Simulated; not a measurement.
Polymorphs of TiPbO$_{3}$, each relaxed with plane-wave PAW LDA:

A: P4mm
a = b = 3.855 Å, c = 4.054 Å, α = β = γ = 90.00°

| atom | site | symmetry | x | y | z |
|---|---|---|---|---|---|
| Ti | 1b | 4mm | 0.5000 | 0.5000 | 0.5724 |
| Pb | 1a | 4mm | 0.0000 | 0.0000 | 0.1063 |
| O | 2c | 2mm. | 0.0000 | 0.5000 | 0.5001 |
| O | 1b | 4mm | 0.5000 | 0.5000 | 0.0112 |

B: cubic perovskite (Pm-3m)
a = b = c = 3.8846 Å, α = β = γ = 90.00°

```json
[
 {"atom": "Ti", "site": "1b", "symmetry": "m-3m", "x": "0.5000", "y": "0.5000", "z": "0.5000"},
 {"atom": "Pb", "site": "1a", "symmetry": "m-3m", "x": "0.0000", "y": "0.0000", "z": "0.0000"},
 {"atom": "O", "site": "3c", "symmetry": "4/mm.m", "x": "0.0000", "y": "0.5000", "z": "0.5000"}
]
```

**Question.** Order them by energy per atom at 0 K (lowest first) at the level LDA.

**Answer.** A (+0 meV/atom), B (+12 meV/atom)

**Question.** Give each one's gap.

**Answer.** A 1.57 eV; B 1.52 eV.

Not the usual ambient phase: B. Unstable at this level: B. All cells were relaxed under the symmetry of their starts (and spin orders); stability against distortions was not tested throughout. Rows with no word on spin ran without spin polarisation. Spin–orbit coupling is left out wherever it is not named.

Energies hold the estimated change up to a 700 eV cutoff; steps of a few meV lie near the error of the meshes.

Potentials: the earlier of the program's two PAW sets. The files were generated under PBE; for other functionals the program regenerates the frozen cores, and for LDA and PBEsol the local potential too.
